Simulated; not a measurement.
LiAg (CsCl type, Pm-3m) under volume change, PBE in a plane-wave PAW code, scaled uniformly.

```csv
V (Å³/atom),E − E(relaxed) (meV/atom),P (GPa)
14.597,…,…
15.078,8.5,3.01
15.559,2.0,1.37
16.040,0.0,0.00
16.521,1.8,-1.16
17.003,6.7,-2.12
17.484,…,…
```

Problem. Some entries are withheld; supply them.

Solution. 
- 14.597, E − E(relaxed) (meV/atom): 20.4
- 14.597, P (GPa): 4.96
- 17.484, E − E(relaxed) (meV/atom): 14.4
- 17.484, P (GPa): -2.94

Problem. What does a third-order Birch–Murnaghan fit give for V₀, B₀ and B′?

Solution. V₀ = 16.04 Å³/atom, B₀ = 41.9 GPa, B′ = 4.8.

The workflow started from an entry of the Crystallography Open Database (COD). Whether it is the stable phase at ambient conditions was not checked. Symmetry was held in the PBE relaxation; its stability against distortions is not shown here. No spin polarisation was allowed.

Potentials: the later of the program's two PAW sets.
